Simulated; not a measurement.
## Two states of MnSb

```
CELL_PARAMETERS angstrom
2.73942 2.73942 0.00000
-2.73942 2.73942 0.00000
0.00000 0.00000 5.47884
ATOMIC_POSITIONS crystal
Mn 0.00000 0.00000 0.00000
Mn 0.50000 0.50000 0.50000
Sb 0.00000 0.00000 0.50000
Sb 0.50000 0.50000 0.00000
```

Method: PBEsol, with U_eff = 5.27 eV on Mn d (all-electron-ortho-atomic projectors); PAW, plane waves to 420 eV, 6×6×5 Γ-centred mesh, fermi-dirac occupations (width 0.1 eV), atoms fixed.

State A: Mn1 up, Mn2 down (collinear spin). State B: Mn1 up, Mn2 up (collinear spin).

Problem. Compare the two self-consistent states.

Solution. State B is lower by 36.8 meV an atom at zero smearing; in free energy at this smearing B lies -34.2 meV an atom from A.

```json
{"state": "A", "free energy (meV/atom)": "34.2", "largest moment in a small sphere (μB)": "4.27", "net moment (μB/cell)": "0.00", "gap on mesh (eV)": "metal", "pressure (GPa)": "11.6", "largest force (eV/Å)": "0.00"}
{"state": "B", "free energy (meV/atom)": "0.0", "largest moment in a small sphere (μB)": "4.28", "net moment (μB/cell)": "8.32", "gap on mesh (eV)": "metal", "pressure (GPa)": "11.0", "largest force (eV/Å)": "0.00"}
```

Origin: a known structure type with other elements, at an estimated volume, so it need not be a known compound. Caveats: atoms or cell far from equilibrium.

Of two timed runs behind this (inputs of 4 atoms), the shorter needed 37 s of wall time and the longer 43 s, on one thread (processor not recorded). The program was a development build.
